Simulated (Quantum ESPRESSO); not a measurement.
```
CELL_PARAMETERS angstrom
      3.14528     0.00000     0.00000
     -1.57264     2.72389     0.00000
      0.00000     0.00000     5.09689
ATOMIC_POSITIONS crystal
  Al 0.00000 0.00000 0.99926
  Ga 0.66667 0.33333 0.49717
  N  0.66667 0.33333 0.11965
  N  0.00000 0.00000 0.62816
```
The cell was made here from a computed Materials Project entry: N3 and its equivalents moved by 0.04 Å along (0.00, 0.00, 1.00), space group kept. The parent is AlGaN2 in P3m1; whether this form has been observed was not checked. Stability against distortions was not tested.

A lattice sum over point charges, one formal value an element (Al +3, Ga +3, N -3), with no Sternheimer factor, costs far less than a self-consistent run. Taken along the main axis of each site's self-consistent tensor, it gives:

```
site         V along that axis, point charges (a.u.)
-----------  ---------------------------------------
Ga (atom 2)                                   -0.012
N1 (atom 3)                                   -0.002
N2 (atom 4)                                    0.016
```

Q: How do the values of PBE PAW (JTH datasets; density from pw.x of a modified build of Quantum ESPRESSO, gradients reconstructed from it by a script) compare?

A: 
| site | Vzz, PAW (a.u.) | PAW over point charges |
|---|---|---|
| Ga | -0.049 | 4.2 |
| N1 | 0.175 | – |
| N2 | -0.152 | -9.2 |
Along that axis the sign differs on N2.  Cores are frozen. Against all-electron runs on small test molecules, this scheme's |Vzz| missed by −8 % on Ga, under 1 % on N.
